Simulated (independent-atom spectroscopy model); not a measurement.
## X-ray reflectivity of CeO₂ / SiC / SiO₂

Simulated: specular X-ray reflectivity by Parratt recursion with Névot-Croce roughness and Henke factors; no beam divergence or background; θ is the grazing angle of incidence, not 2θ. Photon energy 8047.8 eV; layers from the top.

| layer | density (g/cm³) | thickness (nm) | roughness of its top (nm) |
| --- | --- | --- | --- |
| CeO₂ | 7.04 | 12.4 | 0.99 |
| SiC | 2.94 | 20.3 | 0.58 |
| SiO₂ | 2.2 | substrate | 0.96 |

| θ (°) | log₁₀ R |
| --- | --- |
| 0.08 | -0.03 |
| 0.11 | -0.04 |
| 0.14 | -0.06 |
| 0.17 | -0.07 |
| 0.2 | -0.09 |
| 0.23 | -0.11 |
| 0.26 | -0.15 |
| 0.29 | -0.22 |
| 0.32 | -0.29 |
| 0.35 | -0.40 |
| 0.38 | -0.60 |
| 0.41 | -0.86 |
| 0.44 | -1.17 |
| 0.47 | -1.65 |
| 0.5 | -2.29 |
| 0.53 | -2.13 |
| 0.56 | -1.97 |
| 0.59 | -1.98 |
| 0.62 | -2.00 |
| 0.65 | -2.03 |
| 0.68 | -2.17 |
| 0.71 | -2.46 |
| 0.74 | -2.92 |
| 0.77 | -3.38 |
| 0.8 | -3.69 |
| 0.83 | -3.73 |
| 0.86 | -3.35 |
| 0.89 | -3.08 |
| 0.92 | -3.00 |
| 0.95 | -3.08 |
| 0.98 | -3.23 |
| 1.01 | -3.39 |
| 1.04 | -3.58 |
| 1.07 | -3.89 |
| 1.1 | -4.54 |
| 1.13 | -6.11 |
| 1.16 | -4.68 |
| 1.19 | -4.34 |
| 1.22 | -4.19 |
| 1.25 | -4.09 |

The reflectivity stays below one half from 0.35° on. Away from its ends the grid shows 3 minima deeper than 0.02 in log₁₀ R, and log₁₀ R is -4.1 at 1.25°.
